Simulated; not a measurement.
ZnNi (CsCl type, Pm-3m) under volume change, the unnamed program at the PBE level (PAW), scaled uniformly.

```tsv
V (Å³/atom)	E − E(relaxed) (meV/atom)	P (GPa)
10.995	(withheld)	(withheld)
11.357	22.5	10.57
11.720	5.3	4.82
12.082	0.0	0.00
12.445	4.7	-4.05
12.807	17.8	-7.44
13.170	(withheld)	(withheld)
```

Question: Some entries are withheld; supply them.

Answer: 
- 13.170, E − E(relaxed) (meV/atom): 38.0
- 13.170, P (GPa): -10.27
- 10.995, E − E(relaxed) (meV/atom): 54.0
- 10.995, P (GPa): 17.44

Question: What does a third-order Birch–Murnaghan fit give for V₀, B₀ and B′?

Answer: V₀ = 12.08 Å³/atom, B₀ = 147 GPa, B′ = 4.9.

The workflow started from an entry of the Crystallography Open Database (COD), which files this formula under 3 space groups. Its standing as an ambient phase is unchecked. The PBE relaxation kept the symmetry of its start; its stability against distortions is not shown here. The workflow began spin-polarised and lost its moments. The cell computed holds one magnetic atom, so no antiferromagnetic order was within reach.

Potentials: the later of the program's two PAW sets.
